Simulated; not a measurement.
Ta3N5 (Cmcm), relaxed with LDA (plane waves, PAW): a = 3.852 Å, b = 10.155 Å, c = 10.174 Å, α = β = γ = 90.00°.

* **gap (eV)**: 1.09
* **ΔH_f (eV/atom)**: -1.30
* **B₀ by P(V) fit (GPa)**: 265
* **electron conductivity mass (mₑ)**: 0.37

**Question.** The same phase is relaxed and computed with r²SCAN in the same code. What are the cell and these values now?

**Answer.** a = 3.8728 Å, b = 10.2603 Å, c = 10.2956 Å, α = β = γ = 90.00°.

* **gap (eV)**: 1.59
* **ΔH_f (eV/atom)**: -1.26
* **B₀ by P(V) fit (GPa)**: 256
* **electron conductivity mass (mₑ)**: 0.45

Standing as an ambient phase not checked: Ta3N5, Cmcm (Pearson symbol oS32). All cells were relaxed under the symmetry of their starts (and spin orders); stability against distortions was not tested throughout. Rows with no word on spin ran without spin polarisation. Scalar-relativistic: spin–orbit coupling is off unless named, which matters more the heavier the elements.

Potentials: the later of the program's two PAW sets.

The program is a plane-wave DFT code.

Formation energies count from the lowest solids of the elements computed at the same level, not from gases.
